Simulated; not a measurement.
input.yaml

```yaml
crystal:
  lattice:
    - [5.2224616914, 0.0, 0.0]
    - [0.0, 5.146713828, 0.0]
    - [0.0, 0.0, 5.2224616914]
  atoms:
    - { symbol: Ca, position: [0.0, 0.4881192098, 0.5] }
    - { symbol: Ca, position: [0.5, 0.4881192098, 0.0] }
    - { symbol: Ca, position: [0.5, 0.0120674373, 0.5] }
    - { symbol: Pb, position: [0.0, 0.0116941432, 0.0] }
basis:
  ecutwfc: 420
kpoints:
  mp_grid: { grid: [8, 8, 8] }
hamiltonian:
  xc: pbesol
scf:
  occupations: { method: gaussian, width: 0.1 }
output:
  forces: true
  stress: true
  eigenvalues: true
  populations: true
```

Launched with
```bash
dft run input.yaml --threads 1 --pin off --max-ram 1331MiB --backend cpu --events-out ev --progress --plain --runs-dir out
```

These are results of an electronic-structure code, DFT PBEsol, scalar-relativistic, plane waves, PAW, not measurements.

From the run's log, abridged (final results; tables in files aren't shown):

```
SCF 1 converged in 7 iterations: F = -17137.630242 eV  dr2 = 1.13e-8
SCF converged after 7 iterations
Free energy (F): -17137.630242 eV
Harris-Foulkes:  -17137.630242 eV  (|F-HF|=1.18e-9)
Internal energy: -17137.621452 eV  (E = F + TS)
E sigma→0 (E₀):  -17137.625847 eV
Entropy (-TS):   -0.008790 eV (-2.198 meV/atom)
Fermi energy:    6.522852 eV
--- Per-component energies (eV) ---
  E_band       = -548.072314
  E_kinetic    = 1118.934724
  E_local      = -3566.070597  (includes V_loc(G=0)·N_el)
  E_nonlocal   = 545.326618
  E_hartree    = 1264.009631
  E_xc         = -622.140970
  E_vxc        = -638.242692  (∫ρ·V_xc dr)
  E_paw        = -12769.483741  (= ΣΔE_a)
  E_vpaw       = -536.037337  (= ΣTr[D̂ρ^β])
  E_aug_tail   = 0.000030  (compensation charges beyond the density's cutoff)
  E_ewald      = -3108.615647
  E_core_change = 0.418500  (= ΣΔE_core)
  E_smearing   = -0.008790  (= −TS)
--- Forces (eV/Å), atoms counted from 1 ---
  atom   1  Ca     0.00000000     0.21884705     0.00000000
  atom   2  Ca     0.00000000     0.21884705     0.00000000
  atom   3  Ca     0.00000000    -0.39439681     0.00000000
  atom   4  Pb     0.00000000    -0.04328427     0.00000000
--- Stress (GPa, compression-positive) ---
       -2.798538       0.000000       0.000000
        0.000000      -2.362929       0.000000
        0.000000       0.000000      -2.798538
  P = ⅓ Tr σ = -2.6533 GPa (-26.533 kbar)
--- Band table (eV; the first three rows and the last of 75) ---
  k-point 0: bands = ["-34.8794", "-34.8382", "-34.8260", "-16.0318", "-16.0303", "-16.0303", "-15.9170", "-15.9170", "-15.9075", "-15.8546", "-15.8452", "-15.8452", "-9.2912", "-9.2912", "-9.2900", "-9.2877", "-9.2860", "-1.4715", "4.5676", "6.4453", "6.4453", "6.5365", "6.9494", "7.0713", "7.7201", "7.7653", "7.7653"]
  k-point 1: bands = ["-34.8788", "-34.8381", "-34.8268", "-16.0286", "-16.0274", "-16.0244", "-15.9185", "-15.9167", "-15.9075", "-15.8580", "-15.8513", "-15.8484", "-9.2912", "-9.2909", "-9.2898", "-9.2870", "-9.2855", "-1.4311", "4.4550", "5.9907", "6.3902", "6.4993", "7.1201", "7.5167", "7.7594", "7.8354", "7.8610"]
  k-point 2: bands = ["-34.8773", "-34.8376", "-34.8287", "-16.0202", "-16.0195", "-16.0084", "-15.9224", "-15.9158", "-15.9080", "-15.8732", "-15.8611", "-15.8568", "-9.2911", "-9.2902", "-9.2891", "-9.2857", "-9.2838", "-1.3277", "4.0572", "5.8693", "6.2750", "6.3862", "7.3658", "7.8554", "7.8866", "8.0033", "8.0434"]
  k-point 74: bands = ["-34.8716", "-34.8357", "-34.8357", "-16.0906", "-16.0235", "-16.0235", "-15.9885", "-15.8603", "-15.8603", "-15.8601", "-15.8515", "-15.8427", "-9.2939", "-9.2939", "-9.2924", "-9.2787", "-9.2759", "-0.9269", "5.3408", "5.3408", "5.3499", "6.2222", "6.2346", "6.2346", "6.8851", "9.0941", "9.2028"]
--- Löwdin populations: 4 sites ---
  site symbol q [e]
     0     Ca      8.8698
     1     Ca      8.8698
     2     Ca      8.8901
     3     Pb     16.1220
  spilling = 0.028370 (of n_electrons = 44.000000)
```

Self-consistency was reached.

Spin–orbit coupling is left out, which can shift energies with elements as heavy as these.

Time and hardware: the PBEsol single point behind this (4 atoms in its input) took 19 s on one thread (processor not recorded). The program was a development build.
